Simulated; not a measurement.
Input file for the unnamed code:

Unnamed-code input:
```yaml
crystal:
  lattice:
    - [5.3660099983, 1.8623665664, 0.0]
    - [-5.3660099983, 1.8623665664, 0.0]
    - [-4.1992903618, 0.0, 7.2984856479]
  atoms:
    - { symbol: Mo, position: [0.1391611724, 0.8608388276, 0.1850045773] }
    - { symbol: Mo, position: [0.8608388276, 0.1391611724, 0.8149954227] }
    - { symbol: Bi, position: [0.8407515926, 0.1592484074, 0.4477988672] }
    - { symbol: Bi, position: [0.1592484074, 0.8407515926, 0.5522011328] }
    - { symbol: Bi, position: [0.5943890903, 0.4056109097, 0.8880613646] }
    - { symbol: Bi, position: [0.4056109097, 0.5943890903, 0.1119386354] }
kpoints:
  mp_grid: { grid: [12, 12, 6] }
hamiltonian:
  xc: r2scan
  pseudopotentials: { paw: { folder: ./paw }, kind: paw }
scf:
  occupations: { method: gaussian, width: 0.1 }
relax:
  f_tol: 0.002
  max_steps: 60
  cell: { stress_tol: 0.008 }
output: { eigenvalues: true }
```

Output (shortened):

```
Relaxation: its limit of steps is 60 (relax.max_steps)
Pseudopotentials: kind: paw
Pseudopotential: Mo, paw, valence charge 14
Pseudopotential: Bi, paw, valence charge 15
Functional definition: r2SCAN
Crystal: 6 atoms, lattice volume = 145.875 Å³
Basis set: ecut = 500 eV, 3705 PW (Γ), exchange–correlation on 180×180×256 points (64 copies of the dense FFT grid, shifted against one another)
Bands: 53, of which v1, the nominal top of the filled ones, is band 44 counted from 1 (43 counted from 0)
Symmetry: 4 space group operations
Space group: C2/m (ITA 12), of the structure as read, at distance tolerance 5.3e-5 Å
k-points: 242 of 864
PAW frozen core: Mo, regenerated for the run's functional
PAW frozen core: Bi, regenerated for the run's functional
Initial density: superposition of atomic densities (chi_scale 0.1, normalization cell, long waves kept (reshape's long-wave potential 0.02 eV rms))
Initial wavefunctions: pseudopotential atomic-orbital guess
Eigensolver: davidson
Functional: x = r2scan, c = r2scan; τ floored in thin density (d = 2e-4 eV/Å³)
all-band conjugate gradients solve this SCF's bands
SCF 1 converged in 10 iterations: F = -59586.253421 eV  dr2 = 1.23e-8
relax step   1: F+E_penalty+E_count = -59586.25342119 eV  Δ(F+E_penalty+E_count) = +0.000e0 eV  max|allowed force component| = 1.209e-2 eV/Å  Δτ_max = 0.0000 Å  P = +0.002 GPa  Ω = 145.875 Å³  (10 SCF iters, dr2 threshold 1.00e-7 eV, accepted)
density extrapolation: transplant  |δρ|_rms = 2.951e-2 e/Å³  SAD shift = 6.618e-3 e/Å³
Crystal: 6 atoms, lattice volume = 145.849 Å³
Basis set: ecut = 500 eV, 3709 PW (Γ), exchange–correlation on 180×180×256 points (64 copies of the dense FFT grid, shifted against one another)
Initial density: handed on by an earlier stage of this run
Initial wavefunctions: those handed on with the density
SCF 2 converged in 7 iterations: F = -59586.253405 eV  dr2 = 3.44e-9
relax step   2: F+E_penalty+E_count = -59586.25340452 eV  Δ(F+E_penalty+E_count) = +1.667e-5 eV  max|allowed force component| = 1.989e-2 eV/Å  Δτ_max = 0.0043 Å  P = +0.026 GPa  Ω = 145.849 Å³  energy of the carried Pulay correction = +2.756e-6 eV  (7 SCF …
density extrapolation: transplant  |δρ|_rms = 2.953e-2 e/Å³  SAD shift = 4.185e-3 e/Å³
Crystal: 6 atoms, lattice volume = 145.890 Å³
SCF 3 converged in 10 iterations: F = -59586.253486 eV  dr2 = 5.43e-13
relax step   3: F+E_penalty+E_count = -59586.25348567 eV  Δ(F+E_penalty+E_count) = -6.448e-5 eV  max|allowed force component| = 1.974e-3 eV/Å  Δτ_max = 0.0019 Å  P = +0.003 GPa  Ω = 145.890 Å³  energy of the carried Pulay correction = -1.651e-6 eV  (10 SCF iters, accepted)
density extrapolation: transplant  |δρ|_rms = 2.952e-2 e/Å³  SAD shift = 5.895e-4 e/Å³
Crystal: 6 atoms, lattice volume = 145.896 Å³
SCF 4 converged in 6 iterations: F = -59586.253490 eV  dr2 = 6.07e-10
relax step   4: F+E_penalty+E_count = -59586.25348986 eV  Δ(F+E_penalty+E_count) = -4.192e-6 eV  max|allowed force component| = 9.122e-4 eV/Å  Δτ_max = 0.0004 Å  P = +0.004 GPa  Ω = 145.896 Å³  energy of the carried Pulay correction = -2.265e-6 eV  (6 SCF …
Crystal: 6 atoms, lattice volume = 145.896 Å³
Initial wavefunctions: pseudopotential atomic-orbital guess (no wavefunctions were taken with the density)
SCF 5 converged in 7 iterations: F = -59586.253492 eV  dr2 = 1.82e-13
relax step   5: F+E_penalty+E_count = -59586.25349196 eV  Δ(F+E_penalty+E_count) = -2.100e-6 eV  max|allowed force component| = 9.088e-4 eV/Å  Δτ_max = 0.0000 Å  P = +0.004 GPa  Ω = 145.896 Å³  stress off target by 6.89e-3 GPa  SCF on the basis re-selected at …
SCF converged after 7 iterations
Stability not checked: this state was not tested for a lower state beside it, because too few of the mixer's solves of this state at the end of the SCF gave a …
Free energy (F): -59586.253492 eV
Harris-Foulkes:  -59586.253492 eV  (|F-HF|=1.46e-11)
Internal energy: -59586.236180 eV  (E = F + TS)
E sigma→0 (E₀):  -59586.244836 eV
Entropy (-TS):   -0.017312 eV (-2.885 meV/atom)
Fermi energy:    14.739303 eV
--- Per-component energies (eV) ---
  E_band       = -493.370211
  E_kinetic    = 1861.678641
  E_local      = -6688.860224  (includes V_loc(G=0)·N_el)
  E_nonlocal   = 1937.035642
  E_hartree    = 2464.366969
  E_xc         = -899.146876
  E_vxc        = -1049.255465  (∫ρ·V_xc dr)
  E_paw        = -49220.347197  (= ΣΔE_a)
  E_vpaw       = -1552.032079  (= ΣTr[D̂ρ^β])
  E_aug_tail   = 0.000608  (compensation charges beyond the density's cutoff)
  E_vtau       = 69.328714  (kinetic-family band-sum trace: ∫τ·v_τ [+ j·A + Jᵃ·Aᵃ] dr)
  E_ewald      = -9044.022788
  E_core_change = 3.059045  (= ΣΔE_core)
  E_smearing   = -0.017312  (= −TS)
  E_closure    =  0.000000  (closes the sum)
  Σ components = -59586.253492   (vs F -59586.253492, Δ=0.00e0)
--- Forces (eV/Å), atoms counted from 1 ---
  atom   1  Mo    -0.00021487     0.00000000    -0.00025300
  atom   2  Mo     0.00021487     0.00000000     0.00025300
  atom   3  Bi     0.00033492     0.00000000    -0.00018818
  atom   4  Bi    -0.00033492     0.00000000     0.00018818
  atom   5  Bi    -0.00090883     0.00000000     0.00031434
  atom   6  Bi     0.00090883     0.00000000    -0.00031434
  max |Σ_I F_I| component: 0.00e0 eV/Å
--- Stress (GPa, compression-positive) ---
        0.004723       0.000000       0.001324
        0.000000       0.000550       0.000000
        0.001324       0.000000       0.006087
  P = ⅓ Tr σ = 0.0038 GPa (0.038 kbar)
  The stress holds the Pulay correction. Without it, at fixed plane waves, as pw.x and ABINIT print it: P = -0.0132 GPa
  The stress includes an estimate of the error left by incomplete SCF convergence (largest component 0.0000 GPa).
--- Band table (eV; the first three rows and the last of 242) ---
  k-point 0: bands = ["-48.2264", "-48.2095", "-21.6981", "-21.6171", "-21.6027", "-21.5959", "-21.5680", "-21.4943", "-9.0977", "-9.0765", "-9.0542", "-8.9532", "-8.9426", "-8.9236", "-8.8873", "-8.8805", "-8.8628", "-8.8627", "-8.8466", "-8.8405", …
  k-point 1: bands = ["-48.2264", "-48.2095", "-21.6979", "-21.6171", "-21.6025", "-21.5960", "-21.5679", "-21.4948", "-9.0979", "-9.0765", "-9.0541", "-8.9528", "-8.9426", "-8.9230", "-8.8882", "-8.8790", "-8.8661", "-8.8567", "-8.8484", "-8.8404", …
  k-point 2: bands = ["-48.2264", "-48.2095", "-21.6975", "-21.6170", "-21.6022", "-21.5961", "-21.5679", "-21.4956", "-9.0983", "-9.0765", "-9.0538", "-8.9522", "-8.9427", "-8.9218", "-8.8896", "-8.8754", "-8.8681", "-8.8524", "-8.8499", "-8.8391", …
  k-point 241: bands = ["-48.2264", "-48.2095", "-21.6989", "-21.6169", "-21.6045", "-21.5958", "-21.5678", "-21.4943", "-9.1743", "-9.1616", "-9.0302", "-9.0011", "-8.9236", "-8.9020", "-8.8867", "-8.8811", "-8.8675", "-8.8376", "-8.8299", "-8.8149", …
  band table: 53 of 53 bands, residual norms ≤ 1.0e-3 eV
--- Relaxed structure (4 steps of the walk, 3 accepted, 1 SCFs on fresh bases) ---
  F+E_penalty+E_count = -59586.25349196 eV   max|allowed force component| = 9.088e-4 eV/Å   (the final SCF, on the basis selected at the relaxed cell)
to start a new deck from the relaxed geometry:
  cell:  # Å, volume = 145.8958 Å³
    - [5.369920282556668, 1.861885678611353, -0.0013707462650817625]
    - [-5.369920282556668, 1.861885678611353, 0.001370746265081763]
    - [-4.204214838448741, 2.866194152619963e-19, 7.2971948288082285]
  atoms:
    - { symbol: Mo, position: [0.13891648838517479, 0.8610835116148252, 0.18486153798328722] }
    - { symbol: Mo, position: [0.8610835116148252, 0.13891648838517479, 0.815138462016713] }
    - { symbol: Bi, position: [0.8407774698468677, 0.1592225301531323, 0.44794339840027086] }
    - { symbol: Bi, position: [0.15922253015313223, 0.8407774698468677, 0.5520566015997291] }
    - { symbol: Bi, position: [0.5944695573699004, 0.4055304426300997, 0.8881147863019598] }
    - { symbol: Bi, position: [0.40553044263009974, 0.5944695573699003, 0.11188521369804026] }
```

Cost: very roughly 26 core-minutes on shared cores.

The start of the workflow was typed in or built on a structure type; neither database checked (COD, Materials Project) lists it. It is a hypothetical compound. Symmetry was held in the r²SCAN relaxation; its stability against distortions is not shown here. The run is not spin-polarised. Its formation energy is positive at this level, so the compound is unstable against the elements there and at best metastable. Scalar-relativistic: spin–orbit coupling is off unless named, which matters more the heavier the elements.

Potentials: the earlier of the program's two PAW sets. The files were generated under PBE; for other functionals the program regenerates the frozen cores, and for LDA and PBEsol the local potential too.

The unnamed code is a plane-wave DFT program.
